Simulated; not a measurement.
## K7Br and its competing phases

Method: DFT PBE, scalar-relativistic, plane waves, PAW. Settings: cutoff 420 eV, Γ-centred meshes spaced at most about 0.3 Å⁻¹, and about 0.25 Å⁻¹ or finer for metals (2π included), Gaussian smearing. No spin polarisation.

The zero of energy is the elements' standard structures at the same level; no fitted shifts are applied. The references include crystalline Br.

These are static total energies at zero pressure. A magnetic state wasn't ruled out in cells without spin, among them K7Br Fm-3m. The reference form of Br is held partly by dispersion forces, which this level lacks.

The competitors are the elements and 2 reference phases of this chemical system (from databases or known types: KBr, KBr3), relaxed at the same level; other known phases may be missing.

The candidate was reached from: random cell.

```cif
data_structure
_symmetry_space_group_name_H-M 'P 1'
_symmetry_Int_Tables_number 1
_cell_length_a 10.3198
_cell_length_b 10.3198
_cell_length_c 10.3198
_cell_angle_alpha 60.000
_cell_angle_beta 60.000
_cell_angle_gamma 60.000
_cell_volume 777.15
loop_
_atom_site_label
_atom_site_type_symbol
_atom_site_fract_x
_atom_site_fract_y
_atom_site_fract_z
_atom_site_occupancy
K1 K 0.72894 0.27106 0.27106 1
K2 K 0.27106 0.72894 0.72894 1
K3 K 0.27106 0.72894 0.27106 1
K4 K 0.72894 0.27106 0.72894 1
K5 K 0.27106 0.27106 0.72894 1
K6 K 0.72894 0.72894 0.27106 1
K7 K 0.00000 0.00000 0.00000 1
Br1 Br 0.50000 0.50000 0.50000 1
```

Question: Into what would it decompose?

Answer: Its formation energy is -0.190 eV/atom. The lowest competing mixture at this composition is this:

| phase | space group | source | share of atoms | ΔE_f (eV/atom) |
| --- | --- | --- | --- | --- |
| K | - | element | 0.7500 | -0.0013 |
| KBr | Fm-3m (No. 225) | COD | 0.2500 | -1.769 |

The lowest database cell of K (-0.0013) lies slightly below the reference, hence the non-zero entry.

The mixture lies at -0.443 eV/atom, and the candidate lies 0.25 eV/atom above it. The candidate matches no cell in the subsets of the Crystallography Open Database and the Materials Project at hand. The margin is far too high for a likely synthesis.
